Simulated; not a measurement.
Saturation polarisation of metallic magnets

A comparison from first-principles data. Write poles want the highest saturation polarisation; a perpendicular memory layer wants a low one, since shape anisotropy grows as its square.

bcc Fe serves as the reference. All rows are magnetic metals at this level.

**Data**

Methods, by column (unnamed code with an older set of its potentials): net moment, volume per atom: PBE, relaxed cell.

Model: μ₀M_s = 11.65 T × moment/V; thin-film shape anisotropy (μ₀M_s)²/2μ₀ = 0.3979 × (μ₀M_s)²; M_s = μ₀M_s/μ₀ = 795.8 kA/m per tesla.

```csv
crystal,net moment (μB/atom),V (Å³/atom),"Cr, Mn, Fe, Co and Ni share (%)",μ₀M_s (T),shape anisotropy (MJ/m³),M_s (kA/m)
Co2Si (Pnma),0.19,10.63,67,0.208,0.017,166
fcc Ni,0.64,10.89,100,0.685,0.19,545
hcp Co,1.62,10.86,100,1.738,1.2,1380
"bcc Fe, reference",2.17,11.35,100,2.227,2.0,1770
```

Runs started from generated or typed cells of the structure named: fcc Ni; bcc Fe. Magnetic states: Co2Si ferromagnetic, as set for this run; fcc Ni ferromagnetic, the lowest of the collinear orders tried; hcp Co ferromagnetic, the lowest of the collinear orders tried; bcc Fe ferromagnetic, the lowest of the collinear orders tried. Spin–orbit coupling is left out unless named.

**Worked example**

Worked for hcp Co:

- μ₀M_s = 11.65 × 1.62/10.86 = 1.738 T
- shape anisotropy: 0.3979 × 1.738² = 1.2 MJ/m³
- M_s: 795.8 × 1.738 = 1380 kA/m

Worked for bcc Fe:

1. μ₀M_s = 11.65 × 2.17/11.35 = 2.227 T
2. shape anisotropy: 0.3979 × 2.227² = 2.0 MJ/m³
3. M_s: 795.8 × 2.227 = 1770 kA/m

**Result**

By saturation polarisation (highest first): bcc Fe (2.227 ± 0.13), hcp Co (1.738 ± 0.098), fcc Ni (0.685 ± 0.039), Co2Si (0.208 ± 0.012). The ± follows from allowances picked for this note (net moment 4 %, volume per atom 4 %), carried to first order and added in quadrature; ≈ joins neighbours closer than their two ± added in quadrature.

**Caveats**

Moments are spin-only and for 0 K, and no ordering temperature is computed, so some rows may not be ordered at room temperature. Where several phases of a formula are at hand, those over 0.1 eV/atom above the lowest were not drawn (by r²SCAN where it compared them, else by the largest value; a layered or molecular lowest phase counts only with a dispersion term); other phases could lie lower still. Fe, Co and Ni are familiar ferromagnets; Co2Si is not. Its ferromagnetic order was set, not found lowest among several, and PBE tends to overstate weak itinerant moments, so the real crystal may have no net moment at all. As a rule kept out of such tables: 4f compounds, open-shell compounds run without a Hubbard term, cells found unstable in the tests at hand, cells close to a higher symmetry, and runs set to a pressure or over 12 % in volume from the crystal's fullest run.
